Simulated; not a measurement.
Li:
```
CELL_PARAMETERS angstrom
      1.52789     0.88213     7.49914
     -1.52789     0.88213     7.49914
      0.00000    -1.76425     7.49914
ATOMIC_POSITIONS crystal
  Li 0.77776 0.77776 0.77776
  Li 0.22224 0.22224 0.22224
  Li 0.00000 0.00000 0.00000
```

Relaxed with PBEsol. Special points in fractions of this cell's reciprocal vectors: Γ (0.000, 0.000, 0.000); T (0.500, 0.500, 0.500); H2 (0.824, 0.176, 0.500); H0 (0.500, -0.176, 0.176); L (0.500, 0.000, 0.000); S0 (0.338, -0.338, 0.000); S2 (0.662, 0.000, 0.338); F (0.500, 0.000, 0.500).

### Question
List the band energies nearest the Fermi level at these points for PBEsol in a plane-wave PAW code.

### Answer
In eV from the Fermi level; about four levels below and three above (degenerate sets whole), none deeper than 8.9 eV; points with the same levels are listed once.

```csv
k,below,above
Γ,-3.57 -1.61 -1.61,5.68 5.68 12.91 12.91
T,-3.07 -3.07 -0.02,2.92 10.52 10.52
H2,–,1.51 1.83 2.17
L,-0.06,0.83 1.05 3.75
S0,–,1.51 1.97 2.17
F,–,0.24 0.32 1.18
```

Space group R-3m (9R (Sm type)). The workflow started from a Materials Project entry (that database holds measured and hypothetical structures alike); the Crystallography Open Database files this formula in space group No. 166, but the cells were not matched. It is not the phase usual at ambient conditions (space group No. 229). The cell was relaxed with PBEsol under the symmetry of its start; whether a distortion lowers the energy is not shown.

Potentials: the later of the program's two PAW sets.
